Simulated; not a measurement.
GaP (zinc blende, space group No. 216) under volume change, DFT-PBE with PAW potentials, scaled uniformly.

```json
[
 {"V (Å³/atom)": "18.987", "E − E(relaxed) (meV/atom)": "48.2", "P (GPa)": "8.96", "gap on the k-mesh (eV)": "1.47"},
 {"V (Å³/atom)": "19.613", "E − E(relaxed) (meV/atom)": "20.2", "P (GPa)": "5.47", "gap on the k-mesh (eV)": "1.54"},
 {"V (Å³/atom)": "20.239", "E − E(relaxed) (meV/atom)": "4.8", "P (GPa)": "2.51", "gap on the k-mesh (eV)": "1.60"},
 {"V (Å³/atom)": "20.865", "E − E(relaxed) (meV/atom)": "0.0", "P (GPa)": "0.01", "gap on the k-mesh (eV)": "1.58"},
 {"V (Å³/atom)": "21.491", "E − E(relaxed) (meV/atom)": "4.2", "P (GPa)": "-2.12", "gap on the k-mesh (eV)": "1.34"},
 {"V (Å³/atom)": "22.117", "E − E(relaxed) (meV/atom)": "16.1", "P (GPa)": "-3.91", "gap on the k-mesh (eV)": "1.11"},
 {"V (Å³/atom)": "22.743", "E − E(relaxed) (meV/atom)": "34.4", "P (GPa)": "-5.42", "gap on the k-mesh (eV)": "0.89"}
]
```

What does a third-order Birch–Murnaghan fit give for V₀, B₀ and B′?

V₀ = 20.87 Å³/atom, B₀ = 76.6 GPa, B′ = 4.5.

Space group F-43m (zinc blende). The cell was relaxed with PBE under the symmetry of its start. Scalar-relativistic: spin–orbit coupling is off unless named, which matters more the heavier the elements.

Potentials: the later of the program's two PAW sets.
